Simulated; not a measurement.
MoN:
Space group P6₃mc (No. 186); a = b = 5.6869 Å, c = 5.6139 Å, α = β = 90.00°, γ = 120.00°

```csv
atom,site,symmetry,x,y,z
Mo,6c,.m.,0.5104,0.0208,0.4925
Mo,2a,3m.,0.0000,0.0000,0.4857
N,6c,.m.,0.1666,0.3332,0.2471
N,2b,3m.,0.6667,0.3333,0.2224
```

Relaxed at zero pressure with the unnamed program at the PBEsol level (PAW).

Problem. The volume is raised by 6 % and shape and atoms relax at that volume. What pressure results, and how do the axes share the change?

Solution. -18.3 GPa; a 2.3 %, b 2.3 %, c 1.2 %; the energy rises by 36 meV/atom.

Problem. Give the new structure.

Solution. 
Space group P6₃mc (No. 186); a = b = 5.8191 Å, c = 5.6835 Å, α = β = 90.00°, γ = 120.00°

```json
[
 {"atom": "Mo", "site": "6c", "symmetry": ".m.", "x": "0.5130", "y": "0.0260", "z": "0.4937"},
 {"atom": "Mo", "site": "2a", "symmetry": "3m.", "x": "0.0000", "y": "0.0000", "z": "0.4821"},
 {"atom": "N", "site": "6c", "symmetry": ".m.", "x": "0.1663", "y": "0.3327", "z": "0.2469"},
 {"atom": "N", "site": "2b", "symmetry": "3m.", "x": "0.6667", "y": "0.3333", "z": "0.2230"}
]
```

The phase is kept; no other phase was compared at this pressure.

Space group P6_3mc. The workflow started from a Materials Project entry (that database holds measured and hypothetical structures alike); the Crystallography Open Database files this formula in space group No. 186, but the cells were not matched. Whether it is the stable phase at ambient conditions was not checked. Symmetry was held in the PBEsol relaxation; its stability against distortions is not shown here. The run is not spin-polarised.

Potentials: the earlier of the program's two PAW sets. The files were generated under PBE; for other functionals the program regenerates the frozen cores, and for LDA and PBEsol the local potential too.
